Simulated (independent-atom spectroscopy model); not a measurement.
Microprobe k-ratios of Ce₂MgSe₄

Material: Ce₂MgSe₄, density 5.987 g/cm³ (from a DFT-relaxed cell). Simulated microprobe data: single-scattering Monte Carlo (8000 tracks, Dirac elastic cross sections, Joy-Luo stopping), k-ratios against notional pure-element standards, absorption on the way out, no fluorescence or Coster-Kronig feeding. H to Be give no line.

Input settings:

```yaml
task: "epma"
elements: ["Ce", "Mg", "Se"]
counts: [2, 1, 4]
density: 5.987   # g/cm^3
beam_energy: 25.0   # keV
take_off_angle: 40   # deg
```

Beam 25 keV at normal incidence, take-off angle 40°.

| line | mass share (%) | k-ratio | k / mass fraction | escaping fraction | mean depth (nm) |
| --- | --- | --- | --- | --- | --- |
| Ce Lα | 45.2 | 0.431 | 0.95 | 0.84 | 630 |
| Mg Kα | 3.9 | 0.0141 | 0.36 | 0.21 | 720 |
| Se Lα | 50.9 | 0.224 | 0.44 | 0.23 | 720 |

Run: 1.4 s of CPU time on 1 thread of Intel(R) Xeon(R) Processor @ 2.60GHz (shared host), peak memory 0.87 GiB. The time includes the standards where they had not yet been cached.
